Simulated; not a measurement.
This HfSi structure is the end of a relaxation. The cell was found from a structure generator's guess, not taken from experiment.

Theory: DFT PBE, scalar-relativistic, plane waves, PAW. Cutoff 420 eV, Γ-centred mesh, Gaussian smearing, no spin polarisation.

```
Hf Si
1.0
    -2.65016    2.65016    3.06665
     2.65016   -2.65016    3.06665
     2.65016    2.65016   -3.06665
Hf Si
2 2
Direct
  0.25000 0.75000 0.50000
  0.75000 0.25000 0.50000
  0.71537 0.71537 0.00000
  0.28463 0.28463 0.00000
```

Energies over the elements count from the elements' standard structures at the same level, with no fitted energy shifts.

**Question.** What space group does it have?

**Answer.** I4/mmm (No. 139). Conventional cell: a = 5.300 Å, c = 6.133 Å. Around Hf lie 4 Si at 2.66 Å and 2 Hf at 3.07 Å; Si is surrounded by 1 Si at 2.64 Å and 4 Hf at 2.66 Å.

**Question.** What is its formation energy per atom?

**Answer.** +0.17 eV/atom. A positive value: parting into the elements would lower its energy.

**Question.** Is it a metal?

**Answer.** Yes, bands cross the Fermi level on the 12×12×12 mesh.

The last run used a 12×12×12 mesh for its 4-atom cell and Gaussian smearing of 0.10 eV. Spin–orbit coupling, which can matter for Hf, is left out. Symmetry constrained the relaxation, so the result can be a saddle point. Another cell of HfSi relaxed alike, in Pnma (a cell as deposited in COD), lies 0.98 eV/atom lower, so this cell isn't the stable form at this level.

Wall time of the runs, where recorded: PBE single point (4 atoms), 8 s; PBE cell relaxation (3 runs, 4 to 8 atoms), 2.3 to 6.7 min each. They ran on one thread of Arm Neoverse V1. Launch command: `dft run input.yaml --threads 1 --pin off --max-ram 2560MiB --backend cpu --events-out ev --progress --plain --runs-dir out`. The times give a sense of scale, and aren't a controlled comparison. The hosts were shared with other jobs. The program was a development build.
